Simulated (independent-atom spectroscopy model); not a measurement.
X-ray reflectivity of Co / Si

Model calculation of the specular X-ray reflectivity by Parratt recursion with Névot-Croce roughness and Henke factors; no beam divergence or background; θ is the grazing angle of incidence, not 2θ. Photon energy 17479.3 eV; layers from the top.

| layer | density (g/cm³) | thickness (nm) | roughness of its top (nm) |
| --- | --- | --- | --- |
| Co | 8.11 | 2.88 | 0.17 |
| Si | 2.33 | substrate | 0.81 |

```
θ (°)  log₁₀ R
  0.1    -0.04
 0.15    -0.68
  0.2    -1.02
 0.25    -1.31
  0.3    -1.59
 0.35    -1.87
  0.4    -2.15
 0.45    -2.44
  0.5    -2.73
 0.55    -3.03
  0.6    -3.32
 0.65    -3.55
  0.7    -3.71
 0.75    -3.82
  0.8    -3.89
 0.85    -3.96
  0.9    -4.04
 0.95    -4.13
    1    -4.23
 1.05    -4.33
  1.1    -4.43
 1.15    -4.53
  1.2    -4.62
 1.25    -4.71
  1.3    -4.80
 1.35    -4.88
  1.4    -4.96
 1.45    -5.04
  1.5    -5.12
 1.55    -5.19
  1.6    -5.27
 1.65    -5.34
  1.7    -5.41
 1.75    -5.48
  1.8    -5.55
 1.85    -5.62
  1.9    -5.69
 1.95    -5.76
    2    -5.83
 2.05    -5.90
```

The reflectivity stays below one half from 0.15° on. Away from its ends the grid shows no minima deeper than 0.02 in log₁₀ R, and log₁₀ R is -5.9 at 2.05°.
